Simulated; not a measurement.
HfMo2C2O2:
```yaml
crystal:
  lattice:
    - [2.99564, 0.00000, 0.00000]
    - [-1.49782, 2.59430, 0.00000]
    - [0.00000, 0.00000, 42.00000]
  atoms:
    - { symbol: O, position: [0.66667, 0.33333, 0.40817] }
    - { symbol: Mo, position: [0.33333, 0.66667, 0.43598] }
    - { symbol: C, position: [0.66667, 0.33333, 0.46631] }
    - { symbol: Hf, position: [0.00000, 0.00000, 0.50000] }
    - { symbol: C, position: [0.33333, 0.66667, 0.53369] }
    - { symbol: Mo, position: [0.66667, 0.33333, 0.56402] }
    - { symbol: O, position: [0.33333, 0.66667, 0.59183] }
```
The layer is periodic in x and y and isolated along z.

Relaxed with r²SCAN+D4.

Question: All from the unnamed program at the r²SCAN+D4 level (PAW), unless another level is named. Give the electronic character.

Answer: no gap, with almost no states at the Fermi level.

Question: What about the work function?

Answer: 6.62 eV.

Question: Predict the gap with spin–orbit coupling.

Answer: about 0.15 eV on the mesh and path.

Space group P-3m1 (ordered double-metal MXene-type). The layer was typed in or built on a layer type; whether it exists free-standing was not checked. Symmetry was held in the r²SCAN+D4 relaxation; its stability against distortions is not shown here. The run is not spin-polarised. No Hubbard U is applied. A small band overlap can be real or an error of a semilocal functional. Scalar-relativistic: spin–orbit coupling is off unless named, which matters more the heavier the elements.

Potentials: the later of the program's two PAW sets.
